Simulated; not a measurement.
ZnIn₂O₄ in space group I-4 (No. 82; In on 2b, In on 2d, Zn on 2a, O on 8g) at seven volumes, the unnamed program at the PBE level (PAW), shape and atoms relaxed at each. One row is withheld.

| V (Å³/atom) | P (GPa) | gap on the k-mesh (eV) |
|---|---|---|
| 15.045 | 6.37 | 0.87 |
| 15.541 | 4.09 | 0.89 |
| 16.037 | 1.98 | 0.89 |
| 16.533 | 0.00 | 0.88 |
| 17.029 | -1.86 | 0.85 |
| 17.525 | -3.58 | 0.81 |
| 18.021 | ? | ? |

Question: Fit the shown pressures and predict the withheld one.

Answer: P = (3/2)B₀(x^(7/2) − x^(5/2))[1 + (3/4)(B′ − 4)(x − 1)] with x = (V₀/V)^(2/3). Least squares on the six rows gives V₀ = 16.530 Å³/atom, B₀ = 64.0 GPa, B′ = 1.41. At V = 18.021, x = 0.9441 and P = -5.16 GPa. The run itself gave -5.17 GPa.

Question: Do the same for the gap.

Answer: A parabola in y = ln(V/V₀) gives E_g = 0.88 + (-0.7)y + (-8)y² eV; at y = 0.0864 that is 0.76 eV. The run gave 0.75 eV.

A made-up cell: these elements were put on the sites of a structure type; neither database checked (COD, Materials Project) lists it. Its standing as an ambient phase is unchecked. Symmetry was held in the PBE relaxation; its stability against distortions is not shown here. Spin–orbit coupling is left out wherever it is not named.

Potentials: the earlier of the program's two PAW sets.
